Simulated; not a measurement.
BN:
```
BN
1.0
    2.54801     0.00000     0.00000
   -1.27400     2.20664     0.00000
    0.00000     0.00000     8.37529
B N
4 4
Direct
  0.00000   0.00000   0.99977
  0.00000   0.00000   0.49977
  0.66667   0.33333   0.75047
  0.33333   0.66667   0.25047
  0.00000   0.00000   0.81317
  0.00000   0.00000   0.31317
  0.66667   0.33333   0.56222
  0.33333   0.66667   0.06222
```

This is the r²SCAN-relaxed structure.

Q: All from DFT-r²SCAN with PAW potentials, unless another level is named. Give the largest static χ(2) component.

A: 6.0 pm/V.

Q: What about the Born charges (a third of the trace)?

A: B +1.95 to +1.98, N -1.97 to -1.96 e.

Q: And the static dielectric constant ε0 (ions relaxed, cell fixed)?

A: 6.80 (xx = yy), 7.10 (zz).

Q: And the Bader charges?

A: B +2.25 to +2.26, N -2.26 to -2.25 e.

Q: And the electronic dielectric constant ε∞ (DFPT)?

A: 4.44 (xx = yy), 4.53 (zz).

Space group P6_3mc. The cell is a constructed one: a structure type filled with these elements. Its sites differ from those of the usual phase in this space group: another stacking or structure type. The r²SCAN relaxation kept the symmetry of its start; phonons on a q-mesh show no instability.

Potentials: the later of the program's two PAW sets.
